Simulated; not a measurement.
Starting cell, Mg3Sb2 (A-La2O3 type, space group P-3m1):

```
CELL_PARAMETERS angstrom
      4.55082     0.00000     0.00000
     -2.27541     3.94112     0.00000
      0.00000     0.00000     7.18056
ATOMIC_POSITIONS crystal
  Sb 0.33333 0.66667 0.22416
  Sb 0.66667 0.33333 0.77584
  Mg 0.00000 0.00000 0.00000
  Mg 0.33333 0.66667 0.63261
  Mg 0.66667 0.33333 0.36739
```

In this cell atom 1 (Sb, nearest neighbour Mg at 2.822 Å; its periodic images, 4.6 Å or more away, move with it) is moved by u·(0.707, 0.707, 0.000) + v·(0.000, 0.000, 1.000); the rest is frozen.

Method: PBEsol (plane waves to 420 eV, PAW, scalar-relativistic). k mesh 10×10×6 (Γ-centred), Fermi-Dirac smearing 0.05 eV. Compression counts positive. Points where atoms come too close for the PAW data are left out (x in tables, blank in figures). As the smearing reaches across the gap at some points, energies and forces of such displacements shift with the k mesh and the smearing. Mg3Sb2 was relaxed with its symmetry unable to fall. Spin-orbit coupling is left out, though Sb is heavy.

| P (GPa) | u = -0.710 | u = -0.473 | u = -0.237 | u = 0.000 | u = 0.237 | u = 0.473 | u = 0.710 |
|---|---|---|---|---|---|---|---|
| v = -0.710 | 5.6 | 3.3 | [?] | [?] | [?] | [?] | 7.3 |
| v = -0.473 | 4.6 | [?] | 0.7 | 0.2 | 0.7 | [?] | 5.3 |
| v = -0.237 | 4.5 | [?] | 0.3 | -0.3 | 0.2 | [?] | [?] |
| v = 0.000 | 5.3 | [?] | 0.5 | 0.0 | 0.5 | [?] | [?] |
| v = 0.237 | 7.0 | 3.5 | [?] | [?] | [?] | 2.8 | 4.7 |
| v = 0.473 | x | 5.7 | [?] | 3.2 | [?] | 4.8 | 6.4 |
| v = 0.710 | x | 9.1 | 7.3 | 6.8 | 7.2 | 8.0 | 9.3 |

Q: Fill in the missing entries.

A: 
- v = -0.710, u = -0.237: 1.8
- v = -0.710, u = 0.000: 1.3
- v = -0.710, u = 0.237: 1.9
- v = -0.710, u = 0.473: 3.8
- v = -0.473, u = -0.473: 2.2
- v = -0.473, u = 0.473: 2.4
- v = -0.237, u = -0.473: 1.8
- v = -0.237, u = 0.473: 1.7
- v = -0.237, u = 0.710: 4.1
- v = 0.000, u = -0.473: 2.2
- v = 0.000, u = 0.473: 1.8
- v = 0.000, u = 0.710: 3.9
- v = 0.237, u = -0.237: 1.6
- v = 0.237, u = 0.000: 1.1
- v = 0.237, u = 0.237: 1.6
- v = 0.473, u = -0.237: 3.8
- v = 0.473, u = 0.237: 3.7

(For displaced atoms, the force is minus the slope of the energy, and its curvature is a force constant, which sets phonon frequencies.)
